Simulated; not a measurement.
input.yaml:

```yaml
crystal:
  lattice:
    - [0.0, 3.3235543836, 3.3235543836]
    - [3.2570832959, 0.0, 3.3235543836]
    - [3.2570832959, 3.3235543836, 0.0]
  atoms:
    - { symbol: Fr, position: [0.0, 0.0, 0.0] }
    - { symbol: F, position: [0.25, 0.25, 0.25] }
basis:
  ecutwfc: 600
  ecutrho_ratio: 5
kpoints:
  mp_grid: { grid: [6, 6, 6] }
hamiltonian:
  xc: pbesol
scf:
  occupations: { method: gaussian, width: 0.05 }
output:
  forces: true
  stress: true
  eigenvalues: true
```

Launched as:
```sh
dft run input.yaml --threads 4 --pin off --max-ram 4096MiB --backend cpu --events-out ev --progress --plain --runs-dir out
```

The start was a prototype's sites filled with these elements, not a measured cell.

Task: What will the run give?

Result: Pressure 0.4 GPa, gap on the mesh 4.06 eV (PBEsol, scalar-relativistic).

Output, machine lines left out:

```
Pseudopotentials: kind: paw
Pseudopotential: Fr, paw, valence charge 19, recommended cutoff 480 eV (normal), Fr.paw
Pseudopotential: F, paw, valence charge 7, recommended cutoff 420 eV (normal), F.paw
Crystal: 2 atoms, lattice volume = 71.956 Å³
Basis set: ecut = 600 eV, 2413 PW (Γ), exchange–correlation on 90×90×90 points (8 copies of the dense FFT grid, shifted against one another)
Bands: 17, of which v1, the nominal top of the filled ones, is band 13 counted from 1 (12 counted from 0)
Symmetry: 8 space group operations
Space group: I-4m2 (ITA 119), of the structure as read, at distance tolerance 4.2e-5 Å
k-points: 30 of 216 (time reversal used)
Initial density: superposition of atomic densities (chi_scale 0.1, normalization cell, long waves kept (reshape's long-wave potential 0.00 eV rms))
Initial wavefunctions: pseudopotential atomic-orbital guess
Functional: x = pbesol(κ = 0.804, μ = 0.12346), c = pbesol(β = 0.046)
```

SCF trace (energy estimate counted from the last row):
```
iteration   ΔE (eV)  density residual (eV)
        1    -9.223                 6.05e1
        2    -0.649                 2.14e0
        3    -0.074                4.68e-1
        4    -0.008                5.89e-2
        5   7.8e-05                7.47e-4
        6  -9.7e-04                3.58e-3
        7  -5.4e-05                1.72e-4
        8  -5.0e-06                2.22e-6
        9     0.000                7.79e-8
       10     0.000               3.43e-10
```

```
SCF 1 converged in 10 iterations: F = -15347.395585 eV  dr2 = 3.43e-10
SCF converged after 10 iterations
Free energy (F): -15347.395585 eV
E sigma→0 (E₀):  -15347.395585 eV
Fermi energy:    4.839024 eV
--- Forces (eV/Å), atoms counted from 1 ---
  atom   1  Fr     0.00000000     0.00000000     0.00000000
  atom   2  F      0.00000000     0.00000000     0.00000000
--- Stress (GPa, compression-positive) ---
        0.377006       0.000000       0.000000
        0.000000       0.352967       0.000000
        0.000000       0.000000       0.352967
  P = ⅓ Tr σ = 0.3610 GPa (3.610 kbar)
--- Band table (eV; the first three rows and the last of 30) ---
  k-point 0: bands = ["-46.4831", "-46.4807", "-46.4796", "-46.4796", "-46.4776", "-17.8017", "-15.8226", "-1.1892", "-1.1892", "-1.1751", "2.1480", "2.1637", "2.1637", "6.8711", "12.2771", "12.2771", "12.4568"]
  k-point 1: bands = ["-46.4831", "-46.4807", "-46.4796", "-46.4796", "-46.4776", "-17.7617", "-15.8661", "-1.3826", "-1.2523", "-1.2359", "2.2020", "2.2326", "2.2372", "7.4823", "11.8103", "11.9051", "12.0663"]
  k-point 2: bands = ["-46.4831", "-46.4806", "-46.4796", "-46.4796", "-46.4776", "-17.6756", "-15.9592", "-1.7497", "-1.3698", "-1.3406", "2.3534", "2.3711", "2.3900", "8.5759", "11.3264", "11.5598", "11.6885"]
  k-point 29: bands = ["-46.4831", "-46.4807", "-46.4796", "-46.4795", "-46.4775", "-17.5641", "-16.0801", "-1.9077", "-1.7566", "-1.3517", "2.0664", "2.7423", "2.7435", "9.3698", "9.8691", "12.3501", "13.1406"]
```

It ran for 2.8 s on 4 threads of Arm Neoverse V1, with other jobs on the host, peak memory 0.48 GiB.

Total energies depend on the potentials used, so only differences within one code and one set of settings carry meaning.

Kohn–Sham gaps of semilocal functionals lie under measured ones, often by a third or more. For elements this heavy, spin–orbit coupling would shift levels and gaps; it isn't included here.
